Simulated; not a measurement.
Ca3BiN:
```yaml
crystal:
  lattice:
    - [4.91170, 0.00000, 0.00000]
    - [0.00000, 4.91170, 0.00000]
    - [0.00000, 0.00000, 4.91170]
  atoms:
    - { symbol: N, position: [0.50000, 0.50000, 0.50000] }
    - { symbol: Bi, position: [0.00000, 0.00000, 0.00000] }
    - { symbol: Ca, position: [0.00000, 0.50000, 0.50000] }
    - { symbol: Ca, position: [0.50000, 0.00000, 0.50000] }
    - { symbol: Ca, position: [0.50000, 0.50000, 0.00000] }
```

Relaxed with PBE. Special points in fractions of this cell's reciprocal vectors: Γ (0.000, 0.000, 0.000); X (0.000, 0.500, 0.000); M (0.500, 0.500, 0.000); R (0.500, 0.500, 0.500).

Problem. List the band energies nearest the valence-band maximum at these points for PBE (plane waves, PAW).

Solution. In eV from the valence-band maximum; about four levels below and three above (degenerate sets whole), none deeper than 8.9 eV; points with the same levels are listed once.

```json
[
 {"k": "Γ", "below": "-1.50 -1.50 -1.50 0.00 0.00 0.00", "above": "0.39 0.39 0.92"},
 {"k": "X", "below": "-1.26 -1.26 -1.21 -1.21", "above": "1.42 1.96 2.05"},
 {"k": "M", "below": "-1.53 -1.53 -1.44 -1.38", "above": "2.06 2.68 2.68"},
 {"k": "R", "below": "-2.67 -2.67 -2.67 -2.07 -2.07 -2.07", "above": "2.00 2.00 2.00"}
]
```

Space group Pm-3m (anti-perovskite). The workflow started from an entry of the Crystallography Open Database (COD). Its standing as an ambient phase is unchecked. The PBE relaxation kept the symmetry of its start; whether a distortion lowers the energy is not shown. Spin–orbit coupling is left out wherever it is not named.

Potentials: the later of the program's two PAW sets.
